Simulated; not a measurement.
A run. Input:

Input:
```yaml
crystal:
  lattice:
    - [3.7554076847, 0.0, 0.0]
    - [0.0, 3.7554076847, 0.0]
    - [0.0, 0.0, 3.7554076847]
  atoms:
    - { symbol: Ca, position: [0.0, 0.0, 0.0] }
    - { symbol: Hg, position: [0.5, 0.5, 0.5] }
kpoints:
  mp_grid: { grid: [11, 11, 11] }
  band_path:
    path:
      - [[0.0, 0.0, 0.0], [0.0, 0.5, 0.0], [0.5, 0.5, 0.0], [0.0, 0.0, 0.0], [0.5, 0.5, 0.5], [0.0, 0.5, 0.0]]  # Γ-X-M-Γ-R-X
      - [[0.5, 0.5, 0.5], [0.5, 0.5, 0.0]]  # R-M
    npoints: 18
hamiltonian:
  xc: r2scan
  pseudopotentials: { kind: paw }
scf:
  n_extra_bands: 8
  convergence: { dr2_threshold: 0.0000000001 }
  occupations: { method: gaussian, width: 0.1 }
checkpoint: { write: metal.run }
output:
  forces: true
  stress: true
  eigenvalues: true
  cutoff_correction: 700 eV
  dos:
    e_range: [-15.0, 12.0]
    de: 0.05
    nscf_kmesh: { grid: [17, 17, 17] }
    projected: { site_lists: { cell: [Ca, Hg] } }
```

Output (shortened):

```
Pseudopotential: Ca, paw, valence charge 10
Pseudopotential: Hg, paw, valence charge 20
Functional definition: r2SCAN
Crystal: 2 atoms, lattice volume = 52.963 Å³
Basis set: ecut = 500 eV, 1357 PW (Γ), exchange–correlation on 120×120×120 points (64 copies of the dense FFT grid, shifted against one another)
Bands: 23, of which v1, the nominal top of the filled ones, is band 15 counted from 1 (14 counted from 0)
Symmetry: 48 space group operations
Space group: Pm-3m (ITA 221), of the structure as read, at distance tolerance 3.8e-5 Å
k-points: 56 of 1331
SCF iter   1: F=—  HF=-15650.649572 eV  |F-HF|=—  |Δ(HF+E_count)|=         —  Δρ=7.45e-3  dr2=4.16e-2  dr2_τ=5.59e-3  ethr=1.77e-3  ⟨swp⟩=7.2  Hψ=7132  notcnv=0  defer=18
preconditioner: auto → Kerker (q_TF=auto, 2.482 Å⁻¹)
SCF iter   2: F=—  HF=-15650.693415 eV  |F-HF|=—  |Δ(HF+E_count)|=   4.38e-2  Δρ=3.95e-3  dr2=1.47e-2  dr2_τ=5.58e-4  ethr=1.39e-4  ⟨swp⟩=2.9  Hψ=2625  notcnv=0  defer=96
SCF iter   3: F=—  HF=-15650.691389 eV  |F-HF|=—  |Δ(HF+E_count)|=   2.03e-3  Δρ=1.36e-3  dr2=2.43e-3  dr2_τ=5.55e-5  ethr=4.90e-5  ⟨swp⟩=2.6  Hψ=1944  notcnv=0  defer=96
SCF iter   4: F=—  HF=-15650.691270 eV  |F-HF|=—  |Δ(HF+E_count)|=   1.18e-4  Δρ=4.66e-4  dr2=1.33e-4  dr2_τ=6.75e-6  ethr=8.11e-6  ⟨swp⟩=2.4  Hψ=1625  notcnv=0  defer=96
SCF iter   5: F=—  HF=-15650.691311 eV  |F-HF|=—  |Δ(HF+E_count)|=   4.02e-5  Δρ=9.74e-5  dr2=4.77e-6  dr2_τ=4.21e-7  ethr=4.45e-7  ⟨swp⟩=2.7  Hψ=1768  notcnv=0  defer=96
SCF iter   6: F=—  HF=-15650.691320 eV  |F-HF|=—  |Δ(HF+E_count)|=   9.16e-6  Δρ=2.29e-5  dr2=1.84e-7  dr2_τ=2.36e-8  ethr=1.59e-8  ⟨swp⟩=2.0  Hψ=1784  notcnv=0  defer=96
SCF iter   7: F=—  HF=-15650.691327 eV  |F-HF|=—  |Δ(HF+E_count)|=   6.88e-6  Δρ=6.99e-6  dr2=2.42e-8  dr2_τ=1.94e-9  ethr=6.13e-10  ⟨swp⟩=2.1  Hψ=1764  notcnv=0  defer=96
SCF iter   8: F=—  HF=-15650.691327 eV  |F-HF|=—  |Δ(HF+E_count)|=   7.94e-8  Δρ=1.39e-6  dr2=1.33e-9  dr2_τ=8.20e-11  ethr=8.05e-11  ⟨swp⟩=2.0  Hψ=1772  notcnv=0  defer=96
SCF iter   9: F=-15650.691327 eV  HF=-15650.691327 eV  |F-HF|=1.04e-10  |Δ(HF+E_count)|=   3.03e-9  Δρ=4.06e-7  dr2=8.73e-11  dr2_τ=2.77e-12  ethr=1.00e-12  ⟨swp⟩=8.9  Hψ=5991  notcnv=0
SCF 1 converged in 9 iterations: F = -15650.691327 eV  dr2 = 8.73e-11
NSCF: frozen V_eff on 110 k-points
NSCF: frozen V_eff on 165 k-points
SCF converged after 9 iterations
Free energy (F): -15650.691327 eV
Harris-Foulkes:  -15650.691327 eV  (|F-HF|=1.04e-10)
Internal energy: -15650.682638 eV  (E = F + TS)
E sigma→0 (E₀):  -15650.686982 eV
Entropy (-TS):   -0.008689 eV (-4.344 meV/atom)
Estimated correction to a cutoff of 700 eV: -0.003391 eV
Fermi energy:    11.003523 eV
--- Per-component energies (eV) ---
  E_band       = -612.304379
  E_kinetic    = 881.892575
  E_local      = -3649.379698  (includes V_loc(G=0)·N_el)
  E_nonlocal   = 134.494114
  E_hartree    = 1497.092167
  E_xc         = -345.733847
  E_vxc        = -485.696331  (∫ρ·V_xc dr)
  E_paw        = -10833.877480  (= ΣΔE_a)
  E_vpaw       = -520.218701  (= ΣTr[D̂ρ^β])
  E_aug_tail   = 0.000361  (compensation charges beyond the density's cutoff)
  E_vtau       = 32.419315  (kinetic-family band-sum trace: ∫τ·v_τ [+ j·A + Jᵃ·Aᵃ] dr)
  E_ewald      = -3334.801236
  E_core_change = -0.369593  (= ΣΔE_core)
  E_smearing   = -0.008689  (= −TS)
  E_closure    =  0.000000  (closes the sum)
  Σ components = -15650.691327   (vs F -15650.691327, Δ=0.00e0)
  [band-id]    e_kinetic+e_local+e_nonlocal+2·e_hartree+e_vxc+e_vpaw+e_augmentation_tail+e_vtau = -612.304033   (vs E_band -612.304379, Δ=3.46e-4)
--- Forces (eV/Å), atoms counted from 1 ---
  atom   1  Ca     0.00000000     0.00000000     0.00000000
  atom   2  Hg     0.00000000     0.00000000     0.00000000
  max |Σ_I F_I| component: 0.0 eV/Å
--- Stress (GPa, compression-positive) ---
       -0.002393       0.000000       0.000000
        0.000000      -0.002393       0.000000
        0.000000       0.000000      -0.002393
  P = ⅓ Tr σ = -0.0024 GPa (-0.024 kbar)
--- Band table (eV; the first three rows and the last of 56) ---
  k-point 0: bands = ["-106.7517", "-54.5378", "-54.5378", "-54.5378", "-32.1583", "-12.2444", "-12.2444", "-12.2444", "3.1130", "3.1130", "3.3029", "3.6355", "3.6355", "3.6355", "13.0930", "13.0930", "15.6670", "15.6670", "15.6670", "15.7977", "15.7977", "15.7977", "19.2610"]
  k-point 1: bands = ["-106.7517", "-54.5380", "-54.5378", "-54.5378", "-32.1576", "-12.2548", "-12.2437", "-12.2437", "3.1201", "3.1432", "3.4113", "3.6239", "3.6239", "3.6384", "12.8670", "13.0896", "15.0383", "15.0383", "15.3057", "15.7868", "16.5371", "16.5371", "19.7798"]
  k-point 2: bands = ["-106.7517", "-54.5385", "-54.5378", "-54.5378", "-32.1558", "-12.2824", "-12.2418", "-12.2418", "3.1394", "3.2073", "3.5930", "3.5930", "3.6461", "3.7509", "12.0012", "13.0801", "14.4646", "14.4646", "15.0884", "15.7574", "17.4481", "17.4481", "20.4394"]
  k-point 55: bands = ["-106.7516", "-54.5398", "-54.5398", "-54.5398", "-32.1348", "-12.3357", "-12.3357", "-12.3357", "3.2669", "3.2765", "3.2765", "3.9456", "3.9456", "8.6224", "10.3336", "10.3336", "10.8579", "15.9658", "15.9658", "16.1772", "17.0371", "17.0371", "19.0712"]
```

Cost: about 15 core-seconds (a rough figure) on shared cores.

The workflow started from a Materials Project entry (that database holds measured and hypothetical structures alike); the Crystallography Open Database copy checked does not list it. The cell is CaHg in the ordered CsCl (B2) structure. Whether it is the stable phase at ambient conditions was not checked. The cell was relaxed with r²SCAN under the symmetry of its start; whether a distortion lowers the energy is not shown. Spin–orbit coupling is left out wherever it is not named.

Potentials: the later of the program's two PAW sets.

The program is a plane-wave DFT code.
